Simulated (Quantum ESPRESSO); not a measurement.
Cs2NaLaCl6, space group Fm-3m (No. 225):

```xyz
10
Lattice="0.0000 5.5795 5.5795 5.5795 0.0000 5.5795 5.5795 5.5795 0.0000" Properties=species:S:1:pos:R:3 pbc="T T T"
Cs     8.3693     8.3693     8.3693
Cs     2.7898     2.7898     2.7898
Na     5.5795     5.5795     5.5795
La     0.0000     0.0000     0.0000
Cl     2.7762     5.5795     5.5795
Cl     8.3829     5.5795     5.5795
Cl     5.5795     2.7762     5.5795
Cl     5.5795     8.3829     5.5795
Cl     5.5795     5.5795     2.7762
Cl     5.5795     5.5795     8.3829
```
The geometry is a computed Materials Project entry, not a measured one. It is Cs2NaLaCl6 in Fm-3m; whether this form has been observed was not checked. Stability against distortions was not tested. The run has no spin polarisation.

```csv
site,Wyckoff letter,site symmetry
Cs,c,-43m
Na,b,m-3m
La,a,m-3m
Cl,e,4mm
```

Cores are frozen. Against all-electron runs on small test molecules, this scheme's |Vzz| missed by −3 to −9 % on Cl.

### Question
Where does symmetry force the field gradient to vanish or to be axial, and what does the PAW reconstruction of the field gradient on a scalar-relativistic PBE ground state (a modified build of Quantum ESPRESSO, JTH datasets) give?

### Answer
```tsv
site	by symmetry	Vzz (a.u.)	η_Q
Cs	vanishes (cubic site)	0	–
Na	vanishes (cubic site)	0	–
La	vanishes (cubic site)	0	–
Cl	axial, η = 0 (an axis of order 3 or more)	0.227	0.00
```
